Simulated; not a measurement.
Monolayer Ta₂NS₂ (M2XT2 MXene (fcc sites)-type, P-3m1 in the vacuum cell, 5 atoms) is relaxed with DFT-r²SCAN+D4 with PAW potentials. What in-plane lattice and thickness result?

a = 3.303 Å; 5.39 Å between the outermost nuclei.

Electronic character: metallic. Work function: 5.21 eV. Gap with spin–orbit coupling: none. Bader charges: S -0.96, Ta +1.90, N -1.88 e.

The layer was typed in or built on a layer type; whether it exists free-standing was not checked. The cell was relaxed with r²SCAN+D4 under the symmetry of its start; whether a distortion lowers the energy is not shown. The workflow began spin-polarised and lost its moments. Spin–orbit coupling is left out wherever it is not named.

Potentials: the later of the program's two PAW sets.
